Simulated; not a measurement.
B in space group I4_132 (No. 214; B on 8a), PBEsol in a plane-wave PAW code. The conduction-band minimum lies on the Γ–P line, 21 % of the way from Γ, with 8 equivalent valleys. Second derivatives d²E/dk² of the lowest band at one valley (eV·Å²), along Cartesian directions:

```json
[
 {"direction": "[100]", "d²E/dk²": "9.953"},
 {"direction": "[010]", "d²E/dk²": "9.953"},
 {"direction": "[001]", "d²E/dk²": "9.953"},
 {"direction": "[110]", "d²E/dk²": "6.402"},
 {"direction": "[101]", "d²E/dk²": "6.402"},
 {"direction": "[011]", "d²E/dk²": "6.402"}
]
```

Task: Find the principal effective masses, the density-of-states mass and the conductivity mass.

Result: Off-diagonal terms follow from H_xy = H[110] − (H_xx + H_yy)/2, and m*/mₑ = 7.620 eV·Å² over each eigenvalue: 0.56, 0.56, 2.7. One valley's DOS mass (m₁m₂m₃)^(1/3) = 0.95, conductivity mass 3/(Σ 1/mᵢ) = 0.77 mₑ.

Task: What effective density of states Nc follows at 300 K for parabolic valleys?

Result: Nc = 2.509e19 × 8 × (0.95)^(3/2) ≈ 1.9e20 cm⁻³.

Task: With the computed static dielectric constant 8.46 (mean of the diagonal), estimate a hydrogenic donor's binding energy and radius.

Result: E = 13.606 eV × 0.77/8.46² ≈ 150 meV; a = 0.529 Å × ε/m* ≈ 5.8 Å. Semilocal masses tend to be too small where the gap is.

The start of the workflow was typed in or built on a structure type; neither database checked (COD, Materials Project) lists it. It is not the phase usual at ambient conditions (space group No. 166). Symmetry was held in the PBEsol relaxation; phonons on a q-mesh show weakly imaginary modes.

Potentials: the earlier of the program's two PAW sets. The files were generated under PBE; for other functionals the program regenerates the frozen cores, and for LDA and PBEsol the local potential too.
